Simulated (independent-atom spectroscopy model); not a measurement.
Peak areas are calculated for a homogeneous solid (computed cross sections, dipole angular factors, TPP-2M paths, tabulated binding energies of the elements, no chemical shifts). The TPP-2M gap parameter is set to 0, which shortens the paths if the solid is an insulator. At this photon energy non-dipole terms are ignored and TPP-2M is extrapolated. Listed are full shells bound by more than 14 eV, with kinetic energy above 150 eV and area above 1 % of the strongest (a doublet is listed only if both partners pass the cuts on binding and kinetic energy, and then whole if its stronger partner passes 1 %); Auger lines and the 2s levels of N, O and F are left out, and shallow levels are bands in real solids. Conditions: photon energy 5414.7 eV, 54.7° between source and analyser; density 15.854 g/cm³.

Question: Every element of the compound shows at least one peak. Which elements are present, and in what ratio?

```
binding energy (eV)  relative intensity
               48.0                 4.6
               60.8                 3.9
               63.0                 2.6
               63.8                 3.1
               95.2                 2.5
              178.8                 1.1
              181.1                0.81
              296.3                25.0
              311.9                18.6
              329.8                 5.6
              343.5                 3.1
              430.3                 4.4
              495.8                26.5
              577.8                14.1
              691.1                11.3
             2040.0               100.0
             2116.0                72.5
             2223.0                27.8
             2307.0                15.0
             2532.0                15.7
             2551.0                73.8
             2909.0                33.5
             3174.0                21.6
```

In this model the signal per atom, relative to the largest, is 1.00 for the peak at 2040.0, 0.556 for the peak at 2223.0.

Answer: ZrIr₂. Assignments: 48.0 Ir 5p3/2, 60.8 Ir 4f7/2, 63.0 Ir 5p1/2, 63.8 Ir 4f5/2, 95.2 Ir 5s, 178.8 Zr 3d5/2, 181.1 Zr 3d3/2, 296.3 Ir 4d5/2, 311.9 Ir 4d3/2, 329.8 Zr 3p3/2, 343.5 Zr 3p1/2, 430.3 Zr 3s, 495.8 Ir 4p3/2, 577.8 Ir 4p1/2, 691.1 Ir 4s, 2040.0 Ir 3d5/2, 2116.0 Ir 3d3/2, 2223.0 Zr 2p3/2, 2307.0 Zr 2p1/2, 2532.0 Zr 2s, 2551.0 Ir 3p3/2, 2909.0 Ir 3p1/2, 3174.0 Ir 3s. Intensity over signal per atom gives Ir 100.0/1.00 ≈ 100, Zr 27.8/0.556 ≈ 50, in the ratio 2 : 1.
